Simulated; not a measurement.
ScPd:
```
ScPd
1.0
    3.31584     0.00000     0.00000
    0.00000     3.31584     0.00000
    0.00000     0.00000     3.31584
Pd Sc
1 1
Direct
  0.00000   0.00000   0.00000
  0.50000   0.50000   0.50000
```

Relaxed with PBE. Special points in fractions of this cell's reciprocal vectors: Γ (0.000, 0.000, 0.000); X (0.000, 0.500, 0.000); M (0.500, 0.500, 0.000); R (0.500, 0.500, 0.500).

Q: List the band energies nearest the Fermi level at these points for the unnamed program at the PBE level (PAW).

A: In eV from the Fermi level; about four levels below and three above (degenerate sets whole), none deeper than 8.9 eV; points with the same levels are listed once.

```csv
k,below,above
Γ,-4.52 -4.52 -2.78 -2.78 -2.78,1.13 1.13 3.12 3.12 3.12
X,-3.06 -3.06 -2.96 -2.51 -0.73,0.06 1.29 1.29
M,-3.52 -3.52 -1.94 -0.55,0.61 0.61 1.58
R,-1.90 -1.90 -1.06 -1.06 -1.06,3.51 3.51 5.50
```

Space group Pm-3m (CsCl type). The workflow started from an entry of the Crystallography Open Database (COD). Its standing as an ambient phase is unchecked. The PBE relaxation kept the symmetry of its start; its stability against distortions is not shown here. No spin polarisation was allowed. Scalar-relativistic: spin–orbit coupling is off unless named, which matters more the heavier the elements.

Potentials: the later of the program's two PAW sets.
